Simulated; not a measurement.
Mg2Sn:
```
CELL_PARAMETERS angstrom
      0.00000     3.38033     3.38033
      3.38033     0.00000     3.38033
      3.38033     3.38033     0.00000
ATOMIC_POSITIONS crystal
  Sn 0.00000 0.00000 0.00000
  Mg 0.25000 0.25000 0.25000
  Mg 0.75000 0.75000 0.75000
```

Relaxed with r²SCAN. Special points in fractions of this cell's reciprocal vectors: Γ (0.000, 0.000, 0.000); X (0.500, 0.000, 0.500); U (0.625, 0.250, 0.625); K (0.375, 0.375, 0.750); L (0.500, 0.500, 0.500); W (0.500, 0.250, 0.750).

List the band energies nearest the valence-band maximum at these points for the unnamed program at the r²SCAN level (PAW).

In eV from the valence-band maximum; about four levels below and three above (degenerate sets whole), none deeper than 8.9 eV; points with the same levels are listed once.

| k | below | above |
|---|---|---|
| Γ | 0.00 0.00 0.00 | 2.02 2.41 2.41 2.41 |
| X | -7.61 -4.71 -2.20 -2.20 | 0.20 0.41 7.89 7.89 |
| U | -7.64 -4.28 -3.63 -1.86 | 0.69 2.96 5.74 |
| L | -8.15 -4.95 -0.87 -0.87 | 1.14 2.49 2.49 |
| W | -7.57 -3.87 -3.87 -2.78 | 2.95 3.38 3.38 |

Space group Fm-3m (fluorite or antifluorite type). The r²SCAN relaxation kept the symmetry of its start; of distortions, only those at the zone centre were tested. Scalar-relativistic: spin–orbit coupling is off unless named, which matters more the heavier the elements.

Potentials: the later of the program's two PAW sets.
